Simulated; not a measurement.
# Settings compared: Sr2ZnAsO6

Run with:

```bash
dft run input.yaml --threads 1 --pin off --max-ram 2560MiB --backend cpu --events-out ev --progress --plain --runs-dir out
```

The input file (plane waves):

```yaml
crystal:
  lattice:
    - [0.0, 4.060649, 4.060649]
    - [4.060649, 0.0, 4.060649]
    - [4.060649, 4.060649, 0.0]
  atoms:
    - { symbol: Zn, position: [0.5, 0.5, 0.5] }
    - { symbol: As, position: [0.0, 0.0, 0.0] }
    - { symbol: O, position: [0.725, 0.275, 0.275] }
    - { symbol: O, position: [0.275, 0.725, 0.275] }
    - { symbol: O, position: [0.275, 0.725, 0.725] }
    - { symbol: O, position: [0.725, 0.275, 0.725] }
    - { symbol: O, position: [0.275, 0.275, 0.725] }
    - { symbol: O, position: [0.725, 0.725, 0.275] }
    - { symbol: Sr, position: [0.25, 0.25, 0.25] }
    - { symbol: Sr, position: [0.75, 0.75, 0.75] }
  symmetry: { tolerance: 0.0003 }
kpoints:
  mp_grid: { grid: [4, 4, 4], shift: [0, 0, 0] }
magnetization:
  spin_polarized: false
scf:
  occupations: { method: fermi_dirac }
hamiltonian:
  pseudopotentials: { kind: paw }
  xc: pbe
basis:
  ecutwfc: 420
output:
  forces: true
  stress: true
  eigenvalues: true
```

Origin of the cell: a known structure type with other elements, at an estimated volume, so it need not be a known compound.

The smearing width isn't typed, so it takes its default of 0.1 eV.

Output of this run (shortened):

```
SCF iter   1: F=—  HF=-18666.698497 eV  Δρ=9.86e-3  dr2=7.45e-2  defer=9
SCF iter   2: F=—  HF=-18666.690777 eV  Δρ=3.25e-3  dr2=6.62e-3  defer=11
SCF iter   3: F=—  HF=-18666.689650 eV  Δρ=1.57e-3  dr2=2.56e-3  defer=11
SCF iter   4: F=—  HF=-18666.689147 eV  Δρ=2.19e-4  dr2=6.26e-5  defer=11
SCF iter   5: F=—  HF=-18666.689252 eV  Δρ=8.21e-5  dr2=1.52e-5  defer=11
SCF iter   6: F=—  HF=-18666.689248 eV  Δρ=3.60e-5  dr2=3.14e-6  defer=11
SCF iter   7: F=—  HF=-18666.689247 eV  Δρ=1.14e-5  dr2=5.28e-7  defer=11
SCF iter   8: F=-18666.689247 eV  HF=-18666.689247 eV  Δρ=4.07e-6  dr2=4.79e-8
SCF 1 converged in 8 iterations: F = -18666.689247 eV  dr2 = 4.79e-8
SCF converged after 8 iterations
Free energy (F): -18666.689247 eV
Harris-Foulkes:  -18666.689247 eV  (|F-HF|=8.52e-8)
Internal energy: -18666.476136 eV  (E = F + TS)
E sigma→0 (E₀):  -18666.582692 eV
Entropy (-TS):   -0.213111 eV (-21.311 meV/atom)
Fermi energy:    7.981021 eV
--- Per-component energies (eV) ---
  E_band       = -370.026541
  E_kinetic    = 1761.194786
  E_local      = -6812.699852  (includes V_loc(G=0)·N_el)
  E_nonlocal   = 631.350166
  E_hartree    = 2756.109102
  E_xc         = -1005.523324
  E_vxc        = -1020.010348  (∫ρ·V_xc dr)
  E_paw        = -9989.367080  (= ΣΔE_a)
  E_vpaw       = -442.083727  (= ΣTr[D̂ρ^β])
  E_aug_tail   = 0.013974  (compensation charges beyond the density's cutoff)
  E_ewald      = -6007.553909
  E_smearing   = -0.213111  (= −TS)
  Σ components = -18666.689247   (vs F -18666.689247, Δ=0.00e0)
--- Forces (eV/Å), atoms counted from 1 ---
  atom   1  Zn     0.000000    -0.000000    -0.000000
  atom   2  As    -0.000000     0.000000    -0.000000
  atom   3  O     -4.653766     0.000000    -0.000000
[… 2 lines left out …]
  atom   6  O      0.000000     4.653766     0.000000
  atom   7  O     -0.000000     0.000000    -4.653766
  atom   8  O     -0.000000     0.000000     4.653766
  atom   9  Sr     0.000000     0.000000     0.000000
  atom  10  Sr    -0.000000     0.000000    -0.000000
  max |Σ_I F_I| component: 2.66e-15 eV/Å
--- Stress (GPa, compression-positive) ---
       -1.426905       0.000000       0.000000
       -0.000000      -1.426905       0.000000
        0.000000      -0.000000      -1.426905
  P = ⅓ Tr σ = -1.4269 GPa (-14.269 kbar)
```

The same input was run again with these changes:

1. `hamiltonian.xc` pbe → pbesol; `kpoints.mp_grid.grid` [4, 4, 4] → [3, 3, 3]
2. `basis.ecutwfc` 420 → "44.1 Ry"
3. `kpoints.mp_grid.shift` [0, 0, 0] → [0.5, 0.5, 0.5]; `scf.algorithm` default → density_mixing
4. `basis.ecutrho_ratio` default → 2; `scf.max_iter` default → 50

| run | end | SCF iterations | P (GPa) | max force component (eV/Å) | moment (μB) | ΔE(σ→0) (meV/atom) |
| --- | --- | --- | --- | --- | --- | --- |
| base | converged | 8 | -1.43 | 4.654 | – | 0 |
| 1 | converged | 9 | -6.15 | 4.221 | – | – |
| 2 | converged | 9 | -1.43 | 4.654 | – | -4.13 |
| 3 | converged | 9 | -1.37 | 4.656 | – | 4.16 |
| 4 | converged | 9 | -0.88 | 4.664 | – | -4.00 |

Energies are compared only where functional, datasets, charge and starting cell are the same.

Not properties of the system: run 1 (too coarse or loose: `kpoints.mp_grid.grid` = [3, 3, 3]), run 4 (a density cutoff below four times the waves').

Caveats of the base run: no moments, though an odd count or open d shells may carry them; the k mesh is coarse if the cell is a metal.

Run 3: the k mesh keeps only part of the crystal's symmetry.
Run 4: the cutoff lies below the datasets' advice.

The base run ran for 3.5 s of wall time on 1 CPU thread(s) of a shared host, from the program's own first density.
